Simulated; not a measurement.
A starting guess for NbAg:

```xyz
4
Lattice="4.6184 0.0000 0.0000 0.0000 3.0569 0.0000 0.0000 0.0000 4.7143" Properties=species:S:1:pos:R:3 pbc="T T T"
Ag     1.1546     0.0000     3.8280
Ag     3.4638     0.0000     0.8863
Nb     1.1546     1.5285     1.4756
Nb     3.4638     1.5285     3.2387
```

### Question
What pressure and largest force component does PBE (plane waves, PAW) find here?

### Answer
12.9 GPa and 0.63 eV/Å.

### Question
Cell and atoms are relaxed under the start's symmetry. What changes?

### Answer
The volume grows by 6.2 % and the energy changes by -184 meV/atom; space group Pmma. Structure at the end of this first relaxation, on a coarse k-mesh:
```xyz
4
Lattice="4.7924 0.0000 0.0000 0.0000 2.7698 0.0000 0.0000 0.0000 5.3253" Properties=species:S:1:pos:R:3 pbc="T T T"
Ag     1.1981     0.0000     4.5421
Ag     3.5943     0.0000     0.7832
Nb     1.1981     1.3849     1.8735
Nb     3.5943     1.3849     3.4518
```

The start of the workflow was typed in or built on a structure type; neither database checked (COD, Materials Project) lists it. Whether it is the stable phase at ambient conditions was not checked. Symmetry was held in the PBE relaxation; whether a distortion lowers the energy is not shown. No spin polarisation was allowed. Its formation energy is positive at this level, so the cell may be metastable or incomplete.

Potentials: the earlier of the program's two PAW sets.
